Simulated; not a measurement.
AlGaAs₂ in space group P-4m2 (No. 115; Ga on 1a, As on 2g, Al on 1c) under volume change, the unnamed program at the PBEsol level (PAW), shape and atoms relaxed at each volume.

```
V (Å³/atom)  E − E(relaxed) (meV/atom)  P (GPa)  gap on the k-mesh (eV)
-----------  -------------------------  -------  ----------------------
20.712                            48.3     8.22                    1.22
21.395                            20.3     5.02                    1.28
22.078                             4.8     2.31                    1.18
22.760                             0.0     0.00                    1.01
23.443                             4.3    -1.96                    0.83
24.126                            16.3    -3.62                    0.65
24.809                            34.8    -5.02                    0.47
```

### Question
What does a third-order Birch–Murnaghan fit give for V₀, B₀ and B′?

### Answer
V₀ = 22.76 Å³/atom, B₀ = 70.7 GPa, B′ = 4.4.

The start of the workflow was typed in or built on a structure type; neither database checked (COD, Materials Project) lists it. Whether it is the stable phase at ambient conditions was not checked. Symmetry was held in the PBEsol relaxation; whether a distortion lowers the energy is not shown. Spin–orbit coupling is left out wherever it is not named.

Potentials: the earlier of the program's two PAW sets. The files were generated under PBE; for other functionals the program regenerates the frozen cores, and for LDA and PBEsol the local potential too.
